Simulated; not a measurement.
RbCl (rock salt, Fm-3m) at seven volumes, the unnamed program at the LDA level (PAW), scaled uniformly. One row is withheld.

```json
[
 {"V (Å³/atom)": "29.515", "P (GPa)": "?", "gap on the k-mesh (eV)": "?"},
 {"V (Å³/atom)": "30.488", "P (GPa)": "1.57", "gap on the k-mesh (eV)": "5.06"},
 {"V (Å³/atom)": "31.461", "P (GPa)": "0.71", "gap on the k-mesh (eV)": "4.95"},
 {"V (Å³/atom)": "32.434", "P (GPa)": "-0.01", "gap on the k-mesh (eV)": "4.85"},
 {"V (Å³/atom)": "33.407", "P (GPa)": "-0.60", "gap on the k-mesh (eV)": "4.75"},
 {"V (Å³/atom)": "34.380", "P (GPa)": "-1.10", "gap on the k-mesh (eV)": "4.66"},
 {"V (Å³/atom)": "35.353", "P (GPa)": "-1.51", "gap on the k-mesh (eV)": "4.57"}
]
```

**Question.** Fit the shown pressures and predict the withheld one.

**Answer.** P = (3/2)B₀(x^(7/2) − x^(5/2))[1 + (3/4)(B′ − 4)(x − 1)] with x = (V₀/V)^(2/3). Least squares on the six rows gives V₀ = 32.423 Å³/atom, B₀ = 21.8 GPa, B′ = 5.13. At V = 29.515, x = 1.0647 and P = 2.61 GPa. The run itself gave 2.61 GPa.

**Question.** Do the same for the gap.

**Answer.** A parabola in y = ln(V/V₀) gives E_g = 4.85 + (-3.3)y + (1)y² eV; at y = -0.0940 that is 5.17 eV. The run gave 5.18 eV.

The LDA relaxation kept the symmetry of its start; phonons on a q-mesh show no instability. Spin–orbit coupling is left out wherever it is not named.

Potentials: the later of the program's two PAW sets.
